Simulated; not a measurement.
MoS2:
```
CELL_PARAMETERS angstrom
      1.58804     0.91685     6.22404
     -1.58804     0.91685     6.22404
      0.00000    -1.83371     6.22404
ATOMIC_POSITIONS crystal
  Mo 0.00000 0.00000 0.00000
  S  0.74977 0.74977 0.74977
  S  0.58353 0.58353 0.58353
```

Relaxed with r²SCAN+D4. Special points in fractions of this cell's reciprocal vectors: Γ (0.000, 0.000, 0.000); T (0.500, 0.500, 0.500); H2 (0.819, 0.181, 0.500); H0 (0.500, -0.181, 0.181); L (0.500, 0.000, 0.000); S0 (0.341, -0.341, 0.000); S2 (0.659, 0.000, 0.341); F (0.500, 0.000, 0.500).

List the band energies nearest the valence-band maximum at these points for DFT-r²SCAN+D4 with spin–orbit coupling with PAW potentials.

In eV from the valence-band maximum; about four levels below and three above (degenerate sets whole), none deeper than 8.9 eV; points with the same levels are listed once.

```tsv
k	below	above
Γ	-1.40 -1.40 -1.13 -1.13	2.14 2.14 2.22 2.22
T	-2.33 -2.33 0.00 0.00	2.22 2.22 2.29 2.29
H2	-2.95 -2.93 -0.85 -0.70	1.06 1.07 2.45
L	-1.77 -1.77 -1.47 -1.47	1.68 1.68 2.12 2.12
S0	-3.00 -2.98 -0.83 -0.68	1.03 1.04 2.45
F	-1.93 -1.93 -1.31 -1.31	1.64 1.64 2.24 2.24
```

Space group R3m. The cell was relaxed with r²SCAN+D4 under the symmetry of its start; of distortions, only those at the zone centre were tested. The run is not spin-polarised.

Potentials: the later of the program's two PAW sets.
